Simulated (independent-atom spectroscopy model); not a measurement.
# Data sheet for Cs₃Tl₂Cl₉ from an independent-atom model

Density 4.18 g/cm³ (from a DFT-relaxed cell); formula mass 1130 g/mol; mass fractions Cs 35.4 %, Tl 36.3 %, Cl 28.3 %.

**Electron mean free paths.** Computed with TPP-2M (inelastic) and free-atom Dirac partial waves (elastic, transport); the effective attenuation length for overlayers is L = λ(1 − 0.738 ω) with albedo ω = λ/(λ + λ_tr). The TPP-2M gap parameter is set to 0, which shortens the paths if the solid is an insulator. Both formulas are extrapolated above 2 keV.

TPP-2M valence count per formula unit: 72; free-electron plasmon energy 14.9 eV.

```csv
energy (eV),inelastic λ (nm),elastic (nm),transport (nm),albedo,attenuation length (nm)
100,0.539,0.489,1.26,0.300,0.420
200,0.762,0.659,2.16,0.261,0.615
300,0.980,0.805,2.97,0.248,0.800
700,1.78,1.26,6.33,0.219,1.49
1000,2.33,1.54,9.25,0.201,1.99
1520,3.23,1.95,15.1,0.176,2.81
1940,3.93,2.25,20.5,0.161,3.46
2000,4.03,2.29,21.3,0.159,3.55
```

**Photon attenuation.** Calculated by the mixture rule from the Elam, Ravel and Sieber tables (narrow beam).

| hν (keV) | μ/ρ (cm²/g) | half-value layer (mm) | photo (%) | coherent (%) | incoherent (%) |
| --- | --- | --- | --- | --- | --- |
| 40 | 13.77 | 0.120 | 95.3 | 3.9 | 0.8 |
| 50 | 7.737 | 0.214 | 93.6 | 4.9 | 1.5 |
| 58.6 | 5.106 | 0.325 | 92.0 | 5.8 | 2.3 |
| 59.54 | 4.898 | 0.339 | 91.8 | 5.9 | 2.4 |
| 150 | 1.021 | 1.62 | 83.8 | 5.8 | 10.4 |
| 172 | 0.7400 | 2.24 | 79.8 | 6.3 | 13.9 |
| 300 | 0.2381 | 6.97 | 56.0 | 7.0 | 37.0 |
| 356 | 0.1808 | 9.17 | 47.3 | 6.7 | 46.0 |
| 515 | 0.1126 | 14.7 | 30.5 | 5.3 | 64.2 |
| 661.7 | 0.08804 | 18.8 | 21.8 | 4.2 | 74.0 |

**X-ray optical constants.** Computed refractive index n = 1 − δ + iβ (Henke tables, independent atoms, no near-edge structure). The attenuation length counts photoabsorption alone, and no critical angle is given where β exceeds 0.3 δ.

```tsv
hν (eV)	δ	β	attenuation length (μm)	critical angle (°)
105	1.767e-02	2.273e-02	0.0413	–
252	3.471e-03	3.554e-03	0.110	–
277	3.294e-03	3.153e-03	0.113	–
392.4	2.313e-03	1.603e-03	0.157	–
524.9	1.507e-03	7.849e-04	0.239	–
574	1.285e-03	6.177e-04	0.278	–
1486.7	2.744e-04	7.551e-05	0.879	1.34
10800	6.227e-06	3.879e-07	23.5	0.202
12398.4	4.644e-06	2.328e-07	34.2	0.175
17479.3	2.396e-06	1.379e-07	40.9	0.125
```

The total electron density is 1.07 per Å³.

**Photoelectron survey.** Simulated without chemical shifts from Dirac-Slater cross sections, dipole angular factors and TPP-2M paths; analyser transmission is flat. The TPP-2M gap parameter is set to 0, which shortens the paths if the solid is an insulator. At this photon energy non-dipole terms are ignored and TPP-2M is extrapolated. Listed are full shells bound by more than 14 eV, with kinetic energy above 150 eV and area above 1 % of the strongest (a doublet is listed only if both partners pass the cuts on binding and kinetic energy, and then whole if its stronger partner passes 1 %); Auger lines and the 2s levels of N, O and F are left out, and shallow levels are bands in real solids.

Conditions: photon energy 2984.3 eV, 60° between source and analyser.

Peaks as binding energy (eV) (assignment, relative intensity): 18.0 (Cl 3s, 3.1), 22.7 (Cs 5s, 1.4), 73.5 (Tl 5p3/2, 6.9), 77.5 (Cs 4d5/2, 12.0), 79.8 (Cs 4d3/2, 8.5), 94.6 (Tl 5p1/2, 3.3), 117.8 (Tl 4f7/2, 19.9), 122.2 (Tl 4f5/2, 15.9), 136.0 (Tl 5s, 3.0), 161.3 (Cs 4p3/2, 16.9), 172.4 (Cs 4p1/2, 8.9), 200.0 (Cl 2p3/2, 11.8), 202.0 (Cl 2p1/2, 6.1), 232.3 (Cs 4s, 8.2), 270.0 (Cl 2s, 27.5), 385.0 (Tl 4d5/2, 49.3), 405.7 (Tl 4d3/2, 35.2), 609.5 (Tl 4p3/2, 31.4), 720.5 (Tl 4p1/2, 13.5), 726.6 (Cs 3d5/2, 64.1), 740.5 (Cs 3d3/2, 45.1), 846.2 (Tl 4s, 10.5), 1003.0 (Cs 3p3/2, 63.6), 1071.0 (Cs 3p1/2, 32.1), 1211.0 (Cs 3s, 23.7), 2389.0 (Tl 3d5/2, 100.0), 2485.0 (Tl 3d3/2, 62.0), 2822.0 (Cl 1s, 60.5).
